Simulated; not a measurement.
In PBE+D3(BJ) in a plane-wave PAW code, N in the hexagonal phase (P6_3/mmc; N on 4f) relaxes to a = 3.795 Å, c = 7.503 Å.

It is gapped at this level: 7.12 eV (indirect).

An equation-of-state fit gives a bulk modulus of 2.5 GPa. The relaxed-ion elastic constants in GPa are C11 = 3.6, C12 = 1.9, C13 = 1.7, C33 = 5.4, C44 = -1.7.

The workflow started from a Materials Project entry (that database holds measured and hypothetical structures alike); the Crystallography Open Database copy checked does not list it. It is not the usual solid phase (space group No. 205). Symmetry was held in the PBE+D3(BJ) relaxation. At this level the phase is mechanically unstable. The substance is a gas or liquid at ambient conditions.

Potentials: the later of the program's two PAW sets.
